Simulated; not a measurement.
BAs (zinc blende, F-43m) at seven volumes, PBEsol in a plane-wave PAW code, scaled uniformly. One row is withheld.

```tsv
V (Å³/atom)	P (GPa)	gap on the k-mesh (eV)
12.330	16.02	0.98
12.736	9.84	1.02
13.143	?	?
13.549	-0.01	1.08
13.955	-3.91	1.11
14.362	-7.27	1.14
14.768	-10.14	1.16
```

Question: Fit the shown pressures and predict the withheld one.

Answer: P = (3/2)B₀(x^(7/2) − x^(5/2))[1 + (3/4)(B′ − 4)(x − 1)] with x = (V₀/V)^(2/3). Least squares on the six rows gives V₀ = 13.548 Å³/atom, B₀ = 140 GPa, B′ = 4.09. At V = 13.143, x = 1.0204 and P = 4.52 GPa. The run itself gave 4.54 GPa.

Question: Do the same for the gap.

Answer: A parabola in y = ln(V/V₀) gives E_g = 1.08 + (1.0)y + (-1)y² eV; at y = -0.0303 that is 1.05 eV. The run gave 1.05 eV.

The cell was relaxed with PBEsol under the symmetry of its start. Scalar-relativistic: spin–orbit coupling is off unless named, which matters more the heavier the elements.

Potentials: the later of the program's two PAW sets.
